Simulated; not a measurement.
Cu$_{3}$Se$_{2}$ (space group P-42_1m)

```yaml
crystal:
  lattice:
    - [6.14452, 0.00000, 0.00000]
    - [0.00000, 6.14452, 0.00000]
    - [0.00000, 0.00000, 4.29246]
  atoms:
    - { symbol: Cu, position: [0.50000, 0.50000, 0.00000] }
    - { symbol: Cu, position: [0.00000, 0.00000, 0.00000] }
    - { symbol: Cu, position: [0.14562, 0.64562, 0.76663] }
    - { symbol: Cu, position: [0.64562, 0.85438, 0.23337] }
    - { symbol: Cu, position: [0.85438, 0.35438, 0.76663] }
    - { symbol: Cu, position: [0.35438, 0.14562, 0.23337] }
    - { symbol: Se, position: [0.26641, 0.76641, 0.27208] }
    - { symbol: Se, position: [0.76641, 0.73359, 0.72792] }
    - { symbol: Se, position: [0.73359, 0.23359, 0.27208] }
    - { symbol: Se, position: [0.23359, 0.26641, 0.72792] }
```

The slice is a (010) plane (indices of the conventional cell) through the point (0.354, 0.146, 0.233) (fractional), spanned by u = [001] and v = [100] in vectors of this cell: u (4.29 Å) and v (6.14 Å, at 90° to u). It covers one period; positions are fractions (u, v).

Computed with LDA (plane waves to 420 eV, PAW, scalar-relativistic). k mesh 8×8×11. These are valence fields of a PAW run, semicore shells included where kept as valence: close to a nucleus they are smooth pseudo fields. Cu3Se2 is run without spin polarisation. Cu3Se2 was relaxed with its symmetry unable to fall.

Q: Predict the map of the electron localisation function (ELF) on the slice.

A: 
```
|xxxxxx221122669999999999998855221122xxxx|
|xxxx2222113377999999999999887733111122xx|
|2222221122558899999999999999774422112222|
|2222111133668899999999999988775533221122|
|2222222233558888999999999988665533222222|
|2222112222446688889999998877553322222222|
|2211111111335566778888776644222211222222|
|1111000000112244556666554422111111111122|
|1111000000001122334444332211111111111111|
|2211110000000011222233222211111111111111|
|3333222211000011112222222211111111111122|
|5555554433221111112222222222111111112244|
|7788777766442211112222222222222222335577|
|9999998877664422222222222222223344667788|
|9999999988775533221122222222334466778899|
|8888999999886644221111112222334466889999|
|8877889999887744221111111111224466889988|
|8888889999887744221111111111224466888888|
|9999999999886644111100000011223366778899|
|9999999988775533110000000000113355778899|
|9999998877663311000000000000112244667788|
|7777776655332200000000000000001122445566|
|2233333333221100000000000000001122222222|
|1111111122111100000000000000111111111111|
|2222221111111111222222222211111111112222|
|xxxx2222111122334455555544332211112233xx|
|xxxxxx221122335577777777665533111122xxxx|
|xxxxxx221122447788999988887744221122xxxx|
```
Scale: ten equal steps from 0.02 (start of '0') to 0.80 (end of '9'), in the order '0123456789'. Values: electron localisation function (ELF). The map has 20 points along u (two characters each, u = 0 at the left) and 28 along v (v = 0 in the bottom row). Points within 0.5 Å of a nucleus are blanked (x), as the pseudised field means little there.
